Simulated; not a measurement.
GeO2:
```
CELL_PARAMETERS angstrom
      5.06390     0.00000     0.00000
     -2.53195     4.38546     0.00000
      0.00000     0.00000     5.69961
ATOMIC_POSITIONS crystal
  Ge 0.45615 0.00000 0.66667
  Ge 0.00000 0.45615 0.33333
  Ge 0.54385 0.54385 0.00000
  O  0.40124 0.29535 0.76175
  O  0.29535 0.40124 0.23825
  O  0.70465 0.10589 0.42841
  O  0.59876 0.89411 0.90492
  O  0.89411 0.59876 0.09508
  O  0.10589 0.70465 0.57159
```

Relaxed with HSE06. Special points in fractions of this cell's reciprocal vectors: Γ (0.000, 0.000, 0.000); M (0.500, 0.000, 0.000); K (0.333, 0.333, 0.000); A (0.000, 0.000, 0.500); L (0.500, 0.000, 0.500); H (0.333, 0.333, 0.500).

### Question
List the band energies nearest the valence-band maximum at these points for HSE06 (plane waves, PAW).

### Answer
In eV from the valence-band maximum; about four levels below and three above (degenerate sets whole), none deeper than 8.9 eV; points with the same levels are listed once.

```
k                          below                  above
-  -----------------------------  ---------------------
Γ  -0.38 -0.38 -0.38 -0.09 -0.09         5.48 9.96 9.96
M        -0.44 -0.22 -0.22 -0.04         7.64 8.75 9.55
K   -0.49 -0.49 -0.18 -0.18 0.00         8.29 8.29 9.45
A        -0.52 -0.51 -0.51 -0.07  7.52 7.52 10.81 10.81
L        -0.57 -0.54 -0.32 -0.02        7.84 8.83 10.26
H  -0.67 -0.67 -0.40 -0.26 -0.26         7.85 9.47 9.47
```

Space group P3_221. Symmetry was held in the HSE06 relaxation. The hybrid was solved on a coarse mesh, the path and, where they were found, the r²SCAN edge points; its band edges are the extreme levels among these. Spin–orbit coupling is left out wherever it is not named.

Potentials: the later of the program's two PAW sets.
